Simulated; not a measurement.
## Hf2Si: computed property card

Hf2Si:
```
Hf2Si
1.0
   -3.29146     3.29146     2.59693
    3.29146    -3.29146     2.59693
    3.29146     3.29146    -2.59693
Hf Si
4 2
Direct
  0.34310   0.15690   0.50000
  0.65690   0.84310   0.50000
  0.15690   0.65690   0.81379
  0.84310   0.34310   0.18621
  0.25000   0.25000   0.00000
  0.75000   0.75000   0.00000
```

Space group I4/mcm (No. 140); conventional cell a = b = 6.5829 Å, c = 5.1939 Å, α = β = γ = 90.00°.

Method: the unnamed program at the PBE level (PAW). Geometry: relaxed at this level of theory. Other levels are named where they apply.

**Cell and energy**

```
Quantity                                                      Result
-----------------------------------------------------  -------------
Volume per atom                                             18.76 Å³
Density                                                  11.36 g/cm³
Formation energy from the elements (no fitted shifts)  -0.74 eV/atom
```

**Electronic structure**

```
Property                                                                     Value
------------------------------------  --------------------------------------------
Electronic character                                             metallic (no gap)
Density of states at the Fermi level  0.48 states/eV per atom (mean over ±0.08 eV)
```

The workflow started from a Materials Project entry (that database holds measured and hypothetical structures alike); the Crystallography Open Database copy checked does not list it. Whether it is the stable phase at ambient conditions was not checked. The PBE relaxation kept the symmetry of its start; its stability against distortions is not shown here. The run is not spin-polarised. The references are the lowest solids computed at this level, not always the standard phases. Spin–orbit coupling is left out wherever it is not named.

Potentials: the later of the program's two PAW sets.
